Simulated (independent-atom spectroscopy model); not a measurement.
## Simulated characterisation of YZnPO

Density 4.973 g/cm³ (from a DFT-relaxed cell); formula mass 201 g/mol; mass fractions Y 44.2 %, Zn 32.5 %, P 15.4 %, O 7.9 %.

**Electron-excited X-ray lines.** Simulated for a thin foil from relativistic binary-encounter-Bethe cross sections with tabulated yields, Coster-Kronig feeding and branching; no absorption or detector response. Only a fixed set of main lines is modelled (Kα, Kβ; from Sc Lℓ, Lη, Lα, Lβ1-4,6,15, Lγ1-3; from Gd Mα and Mβ, which are rough), and Siegbahn partners within 80 eV are merged at their weighted mean. Lines under 0.5 % are left out.

Conditions: 120 keV beam, spectrum up to 10 keV.

| energy (keV) | assignment | relative intensity |
| --- | --- | --- |
| 0.525 | O Kα1,2 | 51.1 |
| 0.884 | Zn Lℓ | 5.4 |
| 0.907 | Zn Lη | 1.9 |
| 1.012 | Zn Lα1,2 | 96.5 |
| 1.035 | Zn Lβ1 | 37.6 |
| 1.107 | Zn Lβ3,4 | 5.0 |
| 1.686 | Y Lℓ | 3.9 |
| 1.762 | Y Lη | 1.5 |
| 1.922 | Y Lα1,2 | 100.0 |
| 1.996 | Y Lβ1 | 42.6 |
| 2.010 | P Kα1,2 | 86.7 |
| 2.035 | Y Lβ6 | 0.61 |
| 2.068 | Y Lβ3,4 | 6.3 |
| 2.078 | Y Lβ2,15 | 0.51 |
| 2.136 | P Kβ1,3 | 3.9 |
| 2.347 | Y Lγ2,3 | 0.87 |
| 8.631 | Zn Kα1,2 | 81.6 |
| 9.572 | Zn Kβ1,3 | 11.2 |

**Core-loss edges.** Simulated for a thin specimen: atoms × partial cross section (first Born approximation, Dirac-Hartree-Slater continuum), single scattering, no white lines or giant resonances. The tabulated P 2p energy lies about 5 eV above that of elemental phosphorus, near the values of phosphates. Listed are K, p, d and f edges from 35 to 3200 eV; where a pair is split by more than 0.35 of the window only the lower edge is given, and overlap of windows is ignored.

Conditions: 80 keV beam, collection semi-angle 50 mrad, window 100 eV.

```tsv
edge (eV)	assignment	relative intensity	cross section (b)
89	Zn M2,3	37.6	44600
135	P L2,3	100.0	119000
156	Y M4,5	75.7	89800
299	Y M2,3	8.9	10500
532	O K	2.7	3210
1022	Zn L2,3	2.1	2480
2080	Y L3	0.24	279
2146	P K	0.099	117
```

**Photoelectron survey.** Peak areas are calculated for a homogeneous solid (computed cross sections, dipole angular factors, TPP-2M paths, tabulated binding energies of the elements, no chemical shifts). The TPP-2M gap parameter is set to 0, which shortens the paths if the solid is an insulator. The tabulated P 2p energy lies about 5 eV above that of elemental phosphorus, near the values of phosphates. At this photon energy non-dipole terms are ignored and TPP-2M is extrapolated. Listed are full shells bound by more than 14 eV, with kinetic energy above 150 eV and area above 1 % of the strongest (a doublet is listed only if both partners pass the cuts on binding and kinetic energy, and then whole if its stronger partner passes 1 %); Auger lines and the 2s levels of N, O and F are left out, and shallow levels are bands in real solids.

Conditions: photon energy 9251.7 eV, 45° between source and analyser.

```csv
binding energy (eV),assignment,relative intensity
23.1,Y 4p3/2,2.4
24.4,Y 4p1/2,1.3
43.8,Y 4s,3.2
88.6,Zn 3p3/2,4.5
91.4,Zn 3p1/2,2.5
139.8,Zn 3s,8.1
155.8,Y 3d5/2,2.1
157.7,Y 3d3/2,1.5
189.3,P 2s,4.4
298.8,Y 3p3/2,18.2
310.6,Y 3p1/2,10.3
392.0,Y 3s,19.8
532.0,O 1s,4.8
1021.8,Zn 2p3/2,31.5
1044.9,Zn 2p1/2,17.3
1196.2,Zn 2s,49.8
2080.0,Y 2p3/2,100.0
2145.5,P 1s,54.1
2156.0,Y 2p1/2,56.3
2373.0,Y 2s,93.6
```

**X-ray optical constants.** Calculated from Henke scattering factors for independent atoms, n = 1 − δ + iβ; rough below about 100 eV and near edges. The attenuation length counts photoabsorption alone, and no critical angle is given where β exceeds 0.3 δ.

| hν (eV) | δ | β | attenuation length (μm) | critical angle (°) |
| --- | --- | --- | --- | --- |
| 121 | 1.633e-02 | 1.134e-02 | 0.0719 | – |
| 183.3 | 7.714e-03 | 9.428e-03 | 0.0571 | – |
| 929 | 8.362e-04 | 1.921e-04 | 0.553 | 2.34 |
| 1740 | 2.734e-04 | 5.007e-05 | 1.13 | 1.34 |
| 3040 | 1.003e-04 | 1.850e-05 | 1.75 | 0.812 |
| 6403.8 | 2.289e-05 | 1.217e-06 | 12.7 | 0.388 |
| 6930.3 | 1.949e-05 | 9.073e-07 | 15.7 | 0.358 |
| 8047.8 | 1.434e-05 | 5.199e-07 | 23.6 | 0.307 |
| 19100 | 2.567e-06 | 1.259e-07 | 41.0 | 0.130 |
| 22162.9 | 1.924e-06 | 7.284e-08 | 61.1 | 0.112 |

The total electron density is 1.37 per Å³.
